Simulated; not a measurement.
The relaxed structure here is a generated cell of TiSi2: the first start was made by placing the elements on the sites of a structure type, and the end was not matched to a known phase here, so it may be hypothetical. Known forms of TiSi2 include space group No. 63, 70.

One stationary structure of TiSi2. Space group P-62m (No. 189), AFLOW prototype A2B_hP9_189_fg_bc (C22, as in Fe2P). The numbers are results of PBEsol (plane waves to 420 eV, PAW, scalar-relativistic), not measurements.

```cif
data_Si6Ti3
_chemical_formula_sum 'Si6 Ti3'
_space_group_name_H-M_alt 'P-62m'
_space_group_IT_number 189
_space_group_name_Hall 'P -6 -2'
_cell_length_a 6.76692
_cell_length_b 6.76692
_cell_length_c 3.48325
_cell_angle_alpha 90.000
_cell_angle_beta 90.000
_cell_angle_gamma 120.000
loop_
_atom_site_label
_atom_site_type_symbol
_atom_site_symmetry_multiplicity
_atom_site_Wyckoff_symbol
_atom_site_fract_x
_atom_site_fract_y
_atom_site_fract_z
_atom_site_occupancy
Si1 Si 3 f 0.00000 0.26395 0.00000 1
Si2 Si 3 g 0.37729 0.37729 0.50000 1
Ti1 Ti 1 b 0.00000 0.00000 0.50000 1
Ti2 Ti 2 c 0.33333 0.66667 0.00000 1
```

- Volume per atom: 15.35 Å³
- Band gap: zero (metallic)
- Density of states at the Fermi level: about 1.0 states/eV/atom (0.05 eV Fermi–Dirac broadening, 8×8×13 k-mesh)
- Shortest distances: Si–Ti 2.49 Å; Si–Si 2.86 Å; Ti–Ti 3.48 Å
- k-mesh: 8×8×13

Band energies at high-symmetry points (eV from the Fermi level; labels of this space group; no spin-orbit coupling), from −5 eV up to 1.3 eV:

```json
[
 {"point": "Γ", "energies": "-2.69 -2.69 -2.16 -1.28 -0.86 -0.86 -0.72 -0.38 -0.38 -0.28 0.43 0.43 0.52 0.60 0.60 1.27 1.27"},
 {"point": "M", "energies": "-4.08 -3.59 -2.58 -2.37 -1.52 -1.38 -1.33 -1.23 -1.03 -0.32 0.43 0.56 0.60 0.61 0.79 0.80 1.00"},
 {"point": "K", "energies": "-3.44 -2.76 -2.76 -2.35 -1.99 -1.99 -1.29 -1.29 -1.11 0.13 0.23 0.23 0.79 0.79 0.86 0.86 1.08 1.10"},
 {"point": "A", "energies": "-4.70 -4.70 -4.53 -4.53 -3.46 -2.55 -2.29 -1.53 -1.04 -1.04 -0.58 -0.58 -0.21 -0.21 0.30 0.30"},
 {"point": "L", "energies": "-4.71 -3.46 -3.37 -2.96 -2.38 -2.33 -1.86 -1.71 -1.09 -0.45 -0.35 -0.28 0.03 0.14 0.46"},
 {"point": "H", "energies": "-4.08 -4.08 -3.72 -3.72 -3.59 -3.55 -1.69 -1.08 -1.08 -0.83 -0.75 -0.75 -0.60 0.14 0.14 0.90 0.90"}
]
```

No spin polarisation in the result. A magnetic state may lie lower.

The run could not lose the symmetry of its start: the end is stationary, and may be a saddle point rather than a minimum.
